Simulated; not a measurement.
With the unnamed program at the r²SCAN level (PAW), Ga2Cu in the tetragonal phase (P4/mmm; Ga on 2h, Cu on 1a) relaxes to a = 2.816 Å, c = 5.735 Å. Against the elements it lies at -0.077 eV/atom, with no fitted shifts.

Electronic character: metallic (no gap).

The workflow started from a Materials Project entry (that database holds measured and hypothetical structures alike); the Crystallography Open Database files this formula in space group No. 123, but the cells were not matched. Its standing as an ambient phase is unchecked. Symmetry was held in the r²SCAN relaxation; its stability against distortions is not shown here. The run is not spin-polarised. Axis ratios of metals converge slowly with the k-mesh, so a and c are less sure than the volume. The references are the lowest solids computed at this level, not always the standard phases. Scalar-relativistic: spin–orbit coupling is off unless named, which matters more the heavier the elements.

Potentials: the later of the program's two PAW sets.
